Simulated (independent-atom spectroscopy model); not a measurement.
**Ca₄RuN₄: microprobe k-ratios**

Material: Ca₄RuN₄, density 3.785 g/cm³ (from a DFT-relaxed cell). k-ratios are calculated against notional pure-element standards by Monte Carlo with 8000 tracks; absorption is included, secondary fluorescence is not, and H to Be give no line. Absorption of lines under 1 keV comes from tables that are poor there, so their k-ratios are uncertain by tens of per cent; lines near an edge of the matrix are ill-defined too.

Beam 20 keV at normal incidence, take-off angle 40°.

| line | mass share (%) | k-ratio | k / mass fraction | escaping fraction | mean depth (nm) |
| --- | --- | --- | --- | --- | --- |
| Ca Kα | 50.5 | 0.450 | 0.89 | 0.82 | 690 |
| Ru Lα | 31.8 | 0.291 | 0.91 | 0.83 | 720 |
| N Kα | 17.7 | 0.0154 | 0.09 | 0.03 | 810 |

Run: 1.2 s of CPU time on 1 thread of Intel(R) Xeon(R) Processor @ 2.60GHz (shared host), peak memory 0.87 GiB. The time includes the standards where they had not yet been cached.
